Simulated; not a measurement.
The cell whose phonons are given is a generated cell of Cu: the first start was made by placing the elements on the sites of a structure type, and the end was not matched to a known phase here, so it may be hypothetical. Known forms of Cu include space group No. 225.

Phonons of a relaxed structure of Cu by density-functional perturbation theory (low response-accuracy setting, no LO–TO term) at the zone centre. These are r2SCAN (plane waves to 500 eV, PAW, scalar-relativistic) values and carry that method's errors. Γ-centred k-mesh 16×16×6, Fermi–Dirac smearing 0.05 eV. The values are rounded to 5 cm⁻¹; in metals and narrow-gap cells they move by 10 % and more with mesh and smearing.

```
Cu
1.0
    2.52581     0.00000     0.00000
   -1.26291     2.18742     0.00000
    0.00000     0.00000     8.29890
Cu
4
Direct
  0.00000   0.00000   0.00000
  0.00000   0.00000   0.50000
  0.33333   0.66667   0.75000
  0.66667   0.33333   0.25000
```

Space group P6₃/mmc (No. 194), AFLOW prototype A_hP4_194_ac (A3', as in La).

| q | wavenumbers (cm⁻¹; i marks imaginary) |
|---|---|
| Γ | 0 (×3), 80 (×2), 85 (×2), 105 (×2), 185, 190, 255 |

No instability shows at these points (nothing beyond 15i cm⁻¹, the threshold used here). Other wavevectors were not sampled, so this does not prove stability.

No spin polarisation in the result.
